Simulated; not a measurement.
## ZrNbB4: stable or not

The structure comes from a generated guess, relaxed at this level; another structure or a mixture of phases may lie lower.

The calculation used an electronic-structure code, DFT PBE, scalar-relativistic, plane waves, PAW. Plane waves to 420 eV, a 12×12×8 mesh through Γ for the 6-atom cell and 0.10 eV Gaussian smearing; no spin polarisation.

```yaml
crystal:
  lattice:
    - [3.13605, 0.00000, 0.00000]
    - [0.00000, 3.43335, 0.00000]
    - [0.00000, 0.00000, 5.43561]
  atoms:
    - { symbol: Zr, position: [0.00000, 0.00000, 0.00000] }
    - { symbol: Nb, position: [0.50000, 0.00000, 0.50000] }
    - { symbol: B, position: [0.00000, 0.50000, 0.66440] }
    - { symbol: B, position: [0.50000, 0.50000, 0.17004] }
    - { symbol: B, position: [0.00000, 0.50000, 0.33560] }
    - { symbol: B, position: [0.50000, 0.50000, 0.82996] }
```

Formation energies are uncorrected and refer to the elements' standard structures at the same level.

Problem. These tests were run: energy against the elements; phonons on a 2×2×1 q mesh. What do they show?

Solution.

| test | result |
| --- | --- |
| energy against the elements | −0.87 eV/atom |
| phonons on a 2×2×1 q mesh | no imaginary mode on the mesh |

It fails none of these tests. Whether a mixture of other phases lies lower isn't tested here.

The run for the phonons used a 12×12×8 k mesh and Fermi–Dirac smearing of 0.15 eV.

Wall times, where recorded: PBE single point (6 atoms), 15 s; PBE cell relaxation (6 atoms), 89 s; PBE phonon run, 26 min. They ran on one thread of Arm Neoverse V2. Launch command: `dft run input.yaml --threads 1 --pin off --max-ram 2560MiB --backend cpu --events-out ev --progress --plain --runs-dir out`. The times give a sense of scale, and aren't a controlled comparison. The hosts were shared, and the program was a development build.
